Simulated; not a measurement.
Monolayer Ti₂NTe₂ (M2XT2 MXene (fcc sites)-type, P-3m1 in the vacuum cell, 5 atoms) under equal strain ε along x and y, atoms relaxed, plane-wave PAW r²SCAN+D4. Strained cells keep size and symmetry, so buckling is not allowed; words on stability below refer to the unstrained layer.

```json
[
 {"ε (%)": "-4", "tension xx (N/m)": "?"},
 {"ε (%)": "-2", "tension xx (N/m)": "-5.88"},
 {"ε (%)": "0", "tension xx (N/m)": "0.00"},
 {"ε (%)": "2", "tension xx (N/m)": "4.47"},
 {"ε (%)": "4", "tension xx (N/m)": "8.30"}
]
```

**Question.** Fit the shown tensions and predict the withheld one.

**Answer.** A parabola gives σ = -0.12 + 260.7ε + (-1281)ε² N/m, whose slope estimates C11 + C12. At ε = -0.04 that is -12.60 N/m. The run itself gave -12.53 N/m.

The layer was typed in or built on a layer type; whether it exists free-standing was not checked. The r²SCAN+D4 relaxation kept the symmetry of its start; whether a distortion lowers the energy is not shown. The workflow began spin-polarised and lost its moments. Scalar-relativistic: spin–orbit coupling is off unless named, which matters more the heavier the elements.

Potentials: the later of the program's two PAW sets.
